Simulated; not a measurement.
Mg$_{6}$ZrGa: what symmetry allows forces and stress to be

```xyz
8
Lattice="5.0138 0.0000 0.0000 0.0000 3.0387 5.6288 0.0000 -3.0387 5.6288" Properties=species:S:1:pos:R:3 pbc="T T T"
Mg    2.5069    1.5168    4.7483
Mg    2.5069   -1.4718    4.7483
Mg    0.0000    1.5372    6.5353
Mg    0.0000   -1.5372    6.5353
Mg    0.0000    0.0000    3.7220
Mg    0.0000    0.0000    9.2743
Zr    2.5069    0.0000    1.9602
Ga    2.5069    0.0000    7.5066
```

Computed with DFT PBEsol, scalar-relativistic, plane waves, PAW.

Plane waves to 420 eV, a k mesh through Γ of 8×8×8 on the computed 8-atom cell and Gaussian smearing (0.10 eV); no spin polarisation.

This distorted cell has space group Pm, with 2 operations.

Question: Without a calculation: in which directions can each atom feel a force?

Answer: A force must be left unchanged by every operation that keeps its atom in place, so it lies in the space that those operations leave fixed. Atoms that the group maps onto each other feel forces of one size.
```csv
atom,site symmetry,operations at the site,equivalent to atom,allowed force (Cartesian)
Mg1,m,2,1,"in the plane normal to (1.00, 0.00, 0.00)"
Mg2,m,2,2,"in the plane normal to (1.00, 0.00, 0.00)"
Mg3,m,2,3,"in the plane normal to (1.00, 0.00, 0.00)"
Mg4,m,2,4,"in the plane normal to (1.00, 0.00, 0.00)"
Mg5,m,2,5,"in the plane normal to (1.00, 0.00, 0.00)"
Mg6,m,2,6,"in the plane normal to (1.00, 0.00, 0.00)"
Zr7,m,2,7,"in the plane normal to (1.00, 0.00, 0.00)"
Ga8,m,2,8,"in the plane normal to (1.00, 0.00, 0.00)"
```

That leaves 16 independent force components of 24, tied by 2 conditions that the forces sum to zero, so 14 remain. A relaxation in this cell that keeps the symmetry moves the atoms in these directions alone.

Question: And the stress tensor?

Answer: It must be invariant under the point group, which leaves 4 independent components: xz, xy vanish.

Question: Do the computed values obey this?

Answer: Yes. Forces (eV/Å):
```
Mg1  0.000  0.111  0.016
Mg2  0.000 -0.178  0.050
Mg3  0.000  0.045 -0.004
Mg4  0.000 -0.054 -0.005
Mg5  0.000  0.019 -0.039
Mg6  0.000  0.019 -0.060
Zr7  0.000  0.028  0.016
Ga8  0.000  0.010  0.026
```

Stress (GPa, compression positive, xx yy zz yz xz xy): -1.48 -1.57 -1.07 -0.05 0.00 0.00. The program imposes the same operations on density, forces and stress, so this confirms the analysis and is no independent test of the calculation.

Time and hardware: the PBEsol single point behind this (8 atoms in its input) took 3.2 min on one thread (processor not recorded). Launch command: `dft run input.yaml --threads 1 --pin off --max-ram 2560MiB --backend cpu --events-out ev --progress --plain --runs-dir out`. The program was a development build.
